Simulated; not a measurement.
Ge$_{2}$Sb$_{2}$TeSe$_{4}$ (P-3m1), relaxed with r²SCAN+D4 (plane waves, PAW): a = b = 3.996 Å, c = 17.159 Å, α = β = 90.00°, γ = 120.00°.

- ΔH_f (eV/atom): -0.15

Problem. The same phase is relaxed and computed with PBE+D3(BJ) in the same code. What are the cell and these values now?

Solution. a = b = 4.0141 Å, c = 16.8325 Å, α = β = 90.00°, γ = 120.00°.

ΔH_f (eV/atom): -0.19

Typed or built starts, not in the databases checked: Ge2Sb2TeSe4, P-3m1 (Pearson symbol hP9). All cells were relaxed under the symmetry of their starts (and spin orders); stability against distortions was not tested throughout. Scalar-relativistic: spin–orbit coupling is off unless named, which matters more the heavier the elements.

Potentials: the later of the program's two PAW sets.

The program is a plane-wave DFT code.

Formation energies count from the lowest solids of the elements computed at the same level, not from gases.
